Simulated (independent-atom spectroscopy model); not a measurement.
# Ion backscattering of K₃HoCl₆

Material: K₃HoCl₆, density 2.366 g/cm³ (from a DFT-relaxed cell). Calculated for a thin film: kinematic factor at the mean atomic weight, Rutherford cross section in the laboratory frame with L'Ecuyer screening, area = atoms × cross section. Energy loss, isotope splitting and nuclear resonances are left out, resolution is ideal, and atoms about as light as the ion give no peak.

Conditions: 2.3 MeV ⁴He ions, scattering angle 160°.

| energy (keV) | assignment | relative intensity | kinematic factor | cross section (b/sr) |
| --- | --- | --- | --- | --- |
| 1481 | Cl | 38.1 | 0.6441 | 0.293 |
| 1544 | K | 23.9 | 0.6713 | 0.368 |
| 2093 | Ho | 100.0 | 0.9101 | 4.62 |

Problem. How do the shares of the listed intensity compare with the atomic fractions?

Solution. Ho: 61.7 % of the intensity, 10.0 % of the atoms; Cl: 23.5 % of the intensity, 60.0 % of the atoms; K: 14.8 % of the intensity, 30.0 % of the atoms. The Rutherford cross section grows roughly as Z².
